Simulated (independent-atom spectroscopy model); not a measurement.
Model calculation of the angle-resolved photoelectron peak ratio of a uniform film on a substrate, with effective attenuation lengths from TPP-2M inelastic mean free paths (nominal band gaps) corrected for elastic scattering by the single-scattering albedo, Dirac-Hartree-Slater cross sections, magic-angle geometry in the dipole approximation. Angles are from the surface normal. Film TiN (4.88 g/cm³) on Si (2.33 g/cm³), photon energy 1486.7 eV, peaks Ti 2p3/2 (film) and Si 2s (substrate).

Attenuation lengths: 1.69 nm for the film peak in the film, 2.11 nm for the substrate peak in the film and 2.75 nm in the substrate.

Question: The model is R = R∞·[1 − exp(−d/(L_f cos θ))]/exp(−d/(L_s cos θ)), with L_f and L_s the lengths of the film and substrate peaks in the film, and R∞ = 3.115 the ratio of the two bulk signals. How thick is the film?

```
emission angle (°)  film/substrate ratio
                 0                  6.87
                10                  7.04
                20                  7.58
                30                  8.66
                40                  10.7
                45                  12.4
                50                  14.9
                55                  18.8
```

Answer: d = 2.3 nm. At normal emission 1 − exp(−d/L_f) = 0.743 and exp(−d/L_s) = 0.337, which gives R ≈ 6.87.
